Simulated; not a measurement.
W₂CF₂:
```yaml
crystal:
  lattice:
    - [2.85208, 0.00000, 0.00000]
    - [-1.42604, 2.46997, 0.00000]
    - [0.00000, 0.00000, 38.00000]
  atoms:
    - { symbol: F, position: [0.33333, 0.66667, 0.42199] }
    - { symbol: W, position: [0.66667, 0.33333, 0.46356] }
    - { symbol: C, position: [0.00000, 0.00000, 0.50000] }
    - { symbol: W, position: [0.33333, 0.66667, 0.53644] }
    - { symbol: F, position: [0.66667, 0.33333, 0.57801] }
```
Free-standing layer in the xy plane with vacuum along z and no interaction between images.

In-plane strain on the PBE-relaxed layer, atoms relaxed; PBE (plane waves, PAW). Strained cells keep their symmetry and size, so buckling under compression is not allowed; words on stability below refer to the unstrained layer.

| strain x / y (%) | ΔE (meV/atom) | tension xx (N/m) | tension yy (N/m) | thickness (Å) | work function (eV) |
|---|---|---|---|---|---|
| -4 / -4 | 45.2 | -14.50 | -14.50 | 6.13 | 5.80 |
| -2 / -2 | 11.5 | -6.76 | -6.76 | 6.03 | 5.81 |
| -1 / 0 | 1.0 | -2.31 | -0.98 | 5.95 | 5.71 |
| 0 / 0 | 0.0 | 0.00 | 0.00 | 5.93 | 5.67 |
| 1 / 0 | ___ | ___ | ___ | ___ | ___ |
| 2 / 2 | ___ | ___ | ___ | ___ | ___ |
| 4 / 4 | 38.3 | 8.33 | 8.33 | 5.71 | 5.45 |

Problem. Fill in the missing entries.

Solution. 
- 1 / 0, ΔE (meV/atom): 1.0
- 1 / 0, tension xx (N/m): 2.32
- 1 / 0, tension yy (N/m): 0.82
- 1 / 0, thickness (Å): 5.90
- 1 / 0, work function (eV): 5.63
- 2 / 2, ΔE (meV/atom): 10.9
- 2 / 2, tension xx (N/m): 5.85
- 2 / 2, tension yy (N/m): 5.85
- 2 / 2, thickness (Å): 5.83
- 2 / 2, work function (eV): 5.54

Space group P-3m1 (M2XT2 MXene (fcc sites)-type). The layer was typed in or built on a layer type; whether it exists free-standing was not checked. The PBE relaxation kept the symmetry of its start. At this level the flat layer is dynamically unstable (imaginary phonons). No spin polarisation was allowed. No Hubbard U is applied. Scalar-relativistic: spin–orbit coupling is off unless named, which matters more the heavier the elements.

Potentials: the later of the program's two PAW sets.
